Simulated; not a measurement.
# ThN2 (fluorite structure)

Computed with an electronic-structure code (plane waves, PAW, 420 eV cutoff): PBEsol, scalar-relativistic, no spin polarisation, Γ-centred 10×10×10 mesh, 0.05 eV Gaussian smearing. The datasets are the program's generated set soft_2.

Space group Fm-3m (No. 225). a = 5.617 Å, b = 5.617 Å, c = 5.617 Å, α = 90.00°, β = 90.00°, γ = 90.00°
| atom | site | symmetry | x | y | z |
| --- | --- | --- | --- | --- | --- |
| Th | 4a | m-3m | 0.0000 | 0.0000 | 0.0000 |
| N | 8c | -43m | 0.2500 | 0.7500 | 0.7500 |

The structure was built from a prototype; whether the compound forms in it isn't claimed.

The cell above was scaled in volume, its shape and atoms being fixed by the lattice's symmetry. Energies are counted from the cell above.

Cell and atoms are those of this level's equilibrium.

```
V (Å³/atom)  ΔE (meV/atom)  P (GPa)
      14.18           12.9      7.3
      14.47            3.1      3.5
      14.77            0.0      0.0
      15.06            3.0     -3.1
      15.36           11.4     -6.0
```

Problem. What do the points give for the equilibrium volume, the bulk modulus and its pressure derivative (third-order Birch–Murnaghan)?

Solution. V0 = 14.77 Å³/atom, B0 = 164 GPa, B0′ = 4.1.

B0·V0 = 164.4 GPa × 14.77 Å³ = 15.15 eV/atom sets the scale: near the minimum ΔE ≈ ½ B0 V0 x², with x = V/V0 − 1, and a pressure of 1.6 GPa squeezes the volume by about 1 %. At the ends of the curve: x = −4.0 % predicts 12.0 meV/atom and the run gives 12.9; x = +4.0 % predicts 12.2 meV/atom and the run gives 11.4. Compression costs more and expansion less than the parabola says, since the crystal stiffens as it shrinks; B0′ measures that.

Spin–orbit coupling, which matters for such heavy elements, is left out. The run is a metal.

Timing: 5 of the runs behind this (PBEsol single point; inputs of 3 atoms) took 0.6 to 2.1 s of wall time each (median 0.62 s), on 4 threads of Arm Neoverse V2. Launch command: `dft run input.yaml --threads 4 --pin off --max-ram 4096MiB --backend cpu --events-out ev --progress --plain --runs-dir out`. The hosts were shared, and the program was a development build.
